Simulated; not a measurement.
**Band structure of ThPt**

```
Th Pt
1.0
     1.96282   -5.65323    0.00000
     1.96282    5.65323    0.00000
     0.00000    0.00000    4.44901
Th Pt
2 2
Cartesian
  1.9628 -4.1165 1.1123
  1.9628 4.1165 3.3368
  1.9628 -1.0870 1.1123
  1.9628 1.0870 3.3368
```

Atom numbers follow the list: Th1, Th2, Pt3, Pt4.

Conventional cell: a = 3.926 Å, b = 11.306 Å, c = 4.449 Å, α = 90.00°, β = 90.00°, γ = 90.00°. Around Th (atom 1) lie 7 Pt at 3.00 to 3.28 Å. Pt (atom 3) has 7 Th at 3.00 to 3.28 Å and 2 Pt at 3.11 Å as nearest neighbours.

Structure from Materials Project entry mp-12754 (possibly hypothetical), not relaxed further.

Spin–orbit coupling is left out, though it moves levels of the heavy atoms by tenths of an eV or more.

The calculation used an electronic-structure code, DFT, PBEsol, all-electron LAPW, scalar-relativistic.

Numerical set-up: a Γ-centred 11×11×9 k mesh, Fermi–Dirac smearing of 0.05 eV, basis error target 1 meV/atom, no spin polarisation.

Points in fractions of the reciprocal vectors of this cell: Γ (0, 0, 0), Y (-0.5, 0.5, 0), C0 (-0.28, 0.72, 0), Σ0 (0.28, 0.28, 0), Z (0, 0, 0.5), A0 (0.28, 0.28, 0.5), E0 (-0.28, 0.72, 0.5), T (-0.5, 0.5, 0.5). The path runs Γ–Y–C0–Σ0–Γ–Z–A0–E0–T. Energies are in eV from the Fermi level; (×n) counts levels within 4 meV of each other, which need not be degenerate by symmetry.

(1) Metal or insulator at this level of theory?

(2) Tabulate bands 69 to 75, counted from the lowest band of the run, along the path.

Answers

(1) No gap opens: metallic or semimetallic.

(2) 
```json
{"k (1/Å)": "0.00", "point": "Γ", "band 69": "-3.06", "band 70": "-2.68", "band 71": "0.53", "band 72": "0.56", "band 73": "1.07", "band 74": "1.16", "band 75": "1.35"}
{"k (1/Å)": "0.14", "point": "", "band 69": "-3.05", "band 70": "-2.72", "band 71": "0.33", "band 72": "0.54", "band 73": "1.05", "band 74": "1.21", "band 75": "1.30"}
{"k (1/Å)": "0.28", "point": "", "band 69": "-2.99", "band 70": "-2.82", "band 71": "-0.07", "band 72": "0.42", "band 73": "0.87", "band 74": "1.34", "band 75": "1.39"}
{"k (1/Å)": "0.42", "point": "", "band 69": "-3.01", "band 70": "-2.93", "band 71": "-0.56", "band 72": "0.41", "band 73": "0.65", "band 74": "1.11", "band 75": "1.47"}
{"k (1/Å)": "0.56", "point": "Y", "band 69": "-3.04", "band 70": "-2.99", "band 71": "-0.78", "band 72": "0.48", "band 73": "0.56", "band 74": "0.93", "band 75": "1.54"}
{"k (1/Å)": "0.73", "point": "", "band 69": "-2.95", "band 70": "-2.82", "band 71": "-0.80", "band 72": "0.30", "band 73": "0.53", "band 74": "0.98", "band 75": "1.32"}
{"k (1/Å)": "0.91", "point": "", "band 69": "-2.85", "band 70": "-2.58", "band 71": "-0.82", "band 72": "-0.29", "band 73": "0.51", "band 74": "0.79", "band 75": "0.86"}
{"k (1/Å)": "1.08", "point": "", "band 69": "-2.80", "band 70": "-2.30", "band 71": "-0.89", "band 72": "-0.86", "band 73": "-0.42", "band 74": "-0.16", "band 75": "1.21"}
{"k (1/Å)": "1.26", "point": "C0", "band 69": "-2.86", "band 70": "-1.93", "band 71": "-1.90", "band 72": "-1.29", "band 73": "-1.18", "band 74": "-0.16", "band 75": "1.04"}
{"k (1/Å)": "1.41", "point": "", "band 69": "-2.93", "band 70": "-2.38", "band 71": "-1.65", "band 72": "-1.35", "band 73": "-1.11", "band 74": "-0.25", "band 75": "0.92"}
{"k (1/Å)": "1.55", "point": "", "band 69": "-2.92", "band 70": "-2.61", "band 71": "-1.64", "band 72": "-1.13", "band 73": "-1.05", "band 74": "-0.46", "band 75": "0.82"}
{"k (1/Å)": "1.70", "point": "", "band 69": "-2.93", "band 70": "-2.38", "band 71": "-1.65", "band 72": "-1.35", "band 73": "-1.11", "band 74": "-0.25", "band 75": "0.92"}
{"k (1/Å)": "1.85", "point": "Σ0", "band 69": "-2.86", "band 70": "-1.93", "band 71": "-1.90", "band 72": "-1.29", "band 73": "-1.18", "band 74": "-0.16", "band 75": "1.04"}
{"k (1/Å)": "2.07", "point": "", "band 69": "-3.02", "band 70": "-2.62", "band 71": "-2.21", "band 72": "-0.97", "band 73": "-0.69", "band 74": "0.65", "band 75": "0.97"}
{"k (1/Å)": "2.30", "point": "", "band 69": "-2.87", "band 70": "-2.68", "band 71": "-1.82", "band 72": "-0.01", "band 73": "0.32", "band 74": "1.07", "band 75": "1.23"}
{"k (1/Å)": "2.52", "point": "", "band 69": "-3.03", "band 70": "-2.73", "band 71": "-0.52", "band 72": "0.40", "band 73": "0.97", "band 74": "1.23", "band 75": "1.43"}
{"k (1/Å)": "2.74", "point": "Γ", "band 69": "-3.06", "band 70": "-2.68", "band 71": "0.53", "band 72": "0.56", "band 73": "1.07", "band 74": "1.16", "band 75": "1.35"}
{"k (1/Å)": "2.92", "point": "", "band 69": "-3.04", "band 70": "-2.83", "band 71": "0.27", "band 72": "0.63", "band 73": "0.94", "band 74": "0.98", "band 75": "1.34"}
{"k (1/Å)": "3.10", "point": "", "band 69": "-3.20", "band 70": "-2.71", "band 71": "-0.49", "band 72": "0.57", "band 73": "0.64", "band 74": "0.70", "band 75": "0.78"}
{"k (1/Å)": "3.27", "point": "", "band 69": "-3.27", "band 70": "-2.27", "band 71": "-1.30", "band 72": "-0.01", "band 73": "0.24", "band 74": "0.63", "band 75": "0.81"}
{"k (1/Å)": "3.45", "point": "Z", "band 69": "-2.84", "band 70": "-2.84", "band 71": "-0.79", "band 72": "-0.79", "band 73": "0.35", "band 74": "0.35", "band 75": "0.79"}
{"k (1/Å)": "3.67", "point": "", "band 69": "-2.89", "band 70": "-2.89", "band 71": "-0.53", "band 72": "-0.53", "band 73": "0.36", "band 74": "0.36", "band 75": "0.80"}
{"k (1/Å)": "3.90", "point": "", "band 69": "-2.97", "band 70": "-2.97", "band 71": "0.01", "band 72": "0.01", "band 73": "0.45", "band 74": "0.45", "band 75": "0.94"}
{"k (1/Å)": "4.12", "point": "", "band 69": "-2.93", "band 70": "-2.93", "band 71": "-0.18", "band 72": "-0.18", "band 73": "0.94", "band 74": "0.94", "band 75": "1.05"}
{"k (1/Å)": "4.35", "point": "A0", "band 69": "-2.86", "band 70": "-2.86", "band 71": "-0.46", "band 72": "-0.46", "band 73": "0.87", "band 74": "0.87", "band 75": "1.14"}
{"k (1/Å)": "4.49", "point": "", "band 69": "-2.82", "band 70": "-2.82", "band 71": "-0.17", "band 72": "-0.17", "band 73": "0.79", "band 74": "0.79", "band 75": "1.03"}
{"k (1/Å)": "4.64", "point": "", "band 69": "-2.78", "band 70": "-2.78", "band 71": "0.23", "band 72": "0.23", "band 73": "0.51", "band 74": "0.51", "band 75": "0.96"}
{"k (1/Å)": "4.79", "point": "", "band 69": "-2.82", "band 70": "-2.82", "band 71": "-0.17", "band 72": "-0.17", "band 73": "0.79", "band 74": "0.79", "band 75": "1.03"}
{"k (1/Å)": "4.94", "point": "E0", "band 69": "-2.86", "band 70": "-2.86", "band 71": "-0.46", "band 72": "-0.46", "band 73": "0.87", "band 74": "0.87", "band 75": "1.14"}
{"k (1/Å)": "5.11", "point": "", "band 69": "-2.81", "band 70": "-2.81", "band 71": "-1.04", "band 72": "-1.04", "band 73": "1.01", "band 74": "1.01", "band 75": "1.24"}
{"k (1/Å)": "5.29", "point": "", "band 69": "-2.76", "band 70": "-2.76", "band 71": "-1.80", "band 72": "-1.80", "band 73": "1.08", "band 74": "1.08", "band 75": "1.24"}
{"k (1/Å)": "5.46", "point": "", "band 69": "-3.09", "band 70": "-3.09", "band 71": "-1.90", "band 72": "-1.90", "band 73": "0.87", "band 74": "0.87", "band 75": "1.07"}
{"k (1/Å)": "5.64", "point": "T", "band 69": "-3.22", "band 70": "-3.22", "band 71": "-1.71", "band 72": "-1.71", "band 73": "0.82", "band 74": "0.82", "band 75": "0.84"}
```

Timing: a run of the calculation behind this (4 atoms in its input) took 8.9 min of wall time on one thread (processor not recorded). The program was a development build.
